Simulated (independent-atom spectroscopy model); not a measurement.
## X-ray reflectivity of MgO / LiF / Nb / Al₂O₃

Simulated: specular X-ray reflectivity by Parratt recursion with Névot-Croce roughness and Henke factors; no beam divergence or background; θ is the grazing angle of incidence, not 2θ. Photon energy 8047.8 eV; layers from the top.

```tsv
layer	density (g/cm³)	thickness (nm)	roughness of its top (nm)
MgO	3.51	4.63	0.32
LiF	2.62	13.6	0.17
Nb	7.53	1.82	0.53
Al₂O₃	3.95	substrate	0.61
```

```csv
θ (°),log₁₀ R
0.1,0.00
0.15,-0.01
0.2,-0.01
0.25,-0.04
0.3,-0.65
0.35,-0.73
0.4,-1.19
0.45,-2.90
0.5,-1.82
0.55,-1.53
0.6,-1.74
0.65,-2.50
0.7,-3.22
0.75,-2.33
0.8,-2.27
0.85,-2.65
0.9,-3.42
0.95,-3.02
1,-2.81
1.05,-3.04
1.1,-3.78
1.15,-3.53
1.2,-3.13
1.25,-3.17
1.3,-3.68
1.35,-5.70
1.4,-3.74
1.45,-3.46
1.5,-3.59
1.55,-4.19
1.6,-5.71
1.65,-4.24
1.7,-4.04
1.75,-4.27
1.8,-5.08
1.85,-5.65
1.9,-4.80
1.95,-4.80
2,-5.32
2.05,-6.16
2.1,-5.13
2.15,-4.88
2.2,-4.93
2.25,-5.17
2.3,-5.31
2.35,-5.17
2.4,-5.05
2.45,-5.08
2.5,-5.27
2.55,-5.55
```

The reflectivity stays below one half from 0.3° on. Away from its ends the grid shows 9 minima deeper than 0.02 in log₁₀ R, and log₁₀ R is -5.5 at 2.55°.
